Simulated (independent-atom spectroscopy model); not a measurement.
Model calculation of the angle-resolved photoelectron peak ratio of a uniform film on a substrate, with effective attenuation lengths from TPP-2M inelastic mean free paths (nominal band gaps) corrected for elastic scattering by the single-scattering albedo, Dirac-Hartree-Slater cross sections, magic-angle geometry in the dipole approximation. Angles are from the surface normal. Film V (5.59 g/cm³) on Si (2.33 g/cm³), photon energy 1486.7 eV, peaks V 2p3/2 (film) and Si 2s (substrate).

Attenuation lengths: 1.54 nm for the film peak in the film, 2.03 nm for the substrate peak in the film and 2.75 nm in the substrate.

Q: The model is R = R∞·[1 − exp(−d/(L_f cos θ))]/exp(−d/(L_s cos θ)), with L_f and L_s the lengths of the film and substrate peaks in the film, and R∞ = 4.820 the ratio of the two bulk signals. How thick is the film?

| emission angle (°) | film/substrate ratio |
| --- | --- |
| 0 | 8.05 |
| 10 | 8.23 |
| 20 | 8.80 |
| 30 | 9.92 |
| 40 | 12.0 |
| 45 | 13.6 |
| 50 | 16.0 |
| 55 | 19.6 |

A: d = 1.8 nm. At normal emission 1 − exp(−d/L_f) = 0.688 and exp(−d/L_s) = 0.412, which gives R ≈ 8.05.
